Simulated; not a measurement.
Problem. Each is relaxed and computed with PBE in a plane-wave PAW code. Which is the only metal?
(A) MgS, P4_2/mmc (Mg on 2c, S on 2e)
(B) SiC, P4_2/mmc (Si on 2c, C on 2e)
(C) HfSiO4, I4_1/amd (Hf on 4a, Si on 4b, O on 16h)
(D) KCdCO3F, P-6m2 (Pearson symbol hP7)

Solution. B, SiC, P4_2/mmc (Si on 2c, C on 2e). SiC: metal; HfSiO4: gap 5.31 eV (indirect); KCdCO3F: gap 1.78 eV; MgS: gap 1.12 eV (indirect). Constructed cells (a structure type filled with these elements, in neither database checked): SiC, P4_2/mmc (Si on 2c, C on 2e); MgS, P4_2/mmc (Mg on 2c, S on 2e). Not the usual ambient phase: MgS, P4_2/mmc (the usual one is rocksalt); SiC, P4_2/mmc (Si on 2c, C on 2e). Standing as an ambient phase not checked: KCdCO3F, P-6m2 (Pearson symbol hP7). Unstable at this level: KCdCO3F, P-6m2 (Pearson symbol hP7). All cells were relaxed under the symmetry of their starts (and spin orders); stability against distortions was not tested throughout. Rows with no word on spin ran without spin polarisation. Scalar-relativistic: spin–orbit coupling is off unless named, which matters more the heavier the elements.

Potentials: the later of the program's two PAW sets.
